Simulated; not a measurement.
# BaAg₂As₂ — Ba-137 nuclear quadrupole resonance

Cell: a measured structure from the Crystallography Open Database (COD) whose atoms were relaxed with PBE, the cell held.

```cif
data_structure
_symmetry_space_group_name_H-M 'P 1'
_symmetry_Int_Tables_number 1
_cell_length_a 6.3337
_cell_length_b 6.3337
_cell_length_c 6.3337
_cell_angle_alpha 137.390
_cell_angle_beta 137.390
_cell_angle_gamma 61.839
_cell_volume 115.10
loop_
_atom_site_label
_atom_site_type_symbol
_atom_site_fract_x
_atom_site_fract_y
_atom_site_fract_z
_atom_site_occupancy
Ba1 Ba 0.00000 0.00000 0.00000 1
Ag2 Ag 0.75000 0.25000 0.50000 1
Ag3 Ag 0.25000 0.75000 0.50000 1
As4 As 0.38243 0.38243 0.00000 1
As5 As 0.61757 0.61757 0.00000 1
```

Atom numbers follow the list; atoms alike are taken as one site, whose name carries the number of the first.

All values are calculated (DFT, r2SCAN, plane waves and PAW, scalar-relativistic, 500 eV cutoff, Γ-centred 10×10×10 k-points, Fermi–Dirac smearing 0.05 eV), not measured.

Ba-137: I = 3/2, Q = 236.0 mb (year-2017 value). Static lattice, zero field.

Q: At which frequencies do the Ba-137 NQR lines lie?

A: For I = 3/2 there is one line, ν = (|C_Q|/2)(1 + η²/3)^½.

```tsv
site	atoms	V_zz (10²¹ V/m²)	C_Q (MHz)	η	line frequencies (MHz)
Ba	1	0.53	3.01	0.00	1.51
```

Q: And for ¹³⁵Ba (I = 3/2, Q = 153.0 mb) on Ba?

A: C_Q scales with Q to 1.95 MHz, with lines at 0.977 MHz.

An axis of threefold or higher order runs through Ba, so V_zz lies along it and η is zero.

The run finds no gap above 0.1 eV (a metal, or nearly one), so the gradients can move by 10 % or more with the k-mesh. Without spin–orbit coupling (the program notes it for Ag and Ba) the gradients can shift by some per cent, and by up to a factor of two, as the program warns.

Cost: the run behind this (5 atoms in its input) took 1.9 min on one thread of Arm Neoverse V1, with a peak memory of 1.2 GiB. Command: `dft run input.yaml --threads 1 --pin off --max-ram 3072MiB --backend cpu --events-out ev --progress --plain --runs-dir out`. The host was shared, and the program was a development build.
